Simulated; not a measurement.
LaOF:
```yaml
crystal:
  lattice:
    - [4.04006, 0.00000, 0.00000]
    - [0.00000, 4.04006, 0.00000]
    - [0.00000, 0.00000, 5.77792]
  atoms:
    - { symbol: La, position: [0.50000, 0.00000, 0.71610] }
    - { symbol: La, position: [0.00000, 0.50000, 0.28390] }
    - { symbol: O, position: [0.00000, 0.00000, 0.50000] }
    - { symbol: O, position: [0.50000, 0.50000, 0.50000] }
    - { symbol: F, position: [0.50000, 0.50000, 0.00000] }
    - { symbol: F, position: [0.00000, 0.00000, 0.00000] }
```

Tensor components refer to the Cartesian frame of this cell.

**Question.** Give the high-frequency dielectric tensor and the Born effective charge tensors of the independent atoms from DFPT, PBEsol in a plane-wave PAW code.

**Answer.** 
ε∞:
```
3.80  0.00  0.00
0.00  3.80  0.00
0.00  0.00  3.36
```
Z* of atom 1 (La), rows: field, columns: displacement, in e:
```
4.16  0.00  0.00
0.00  4.16  0.00
0.00  0.00  3.62
```
Z* of atom 3 (O), rows: field, columns: displacement, in e:
```
-2.85   0.00   0.00
 0.00  -2.85   0.00
 0.00   0.00  -1.82
```
Z* of atom 5 (F), rows: field, columns: displacement, in e:
```
-1.31   0.00   0.00
 0.00  -1.31   0.00
 0.00   0.00  -1.80
```

Space group P4/nmm. The workflow started from a Materials Project entry (that database holds measured and hypothetical structures alike); the Crystallography Open Database copy checked does not list it. COD files the formula under space group No. 166. Whether it is the stable phase at ambient conditions was not checked. Symmetry was held in the PBEsol relaxation; whether a distortion lowers the energy is not shown. Scalar-relativistic: spin–orbit coupling is off unless named, which matters more the heavier the elements.

Potentials: the later of the program's two PAW sets.
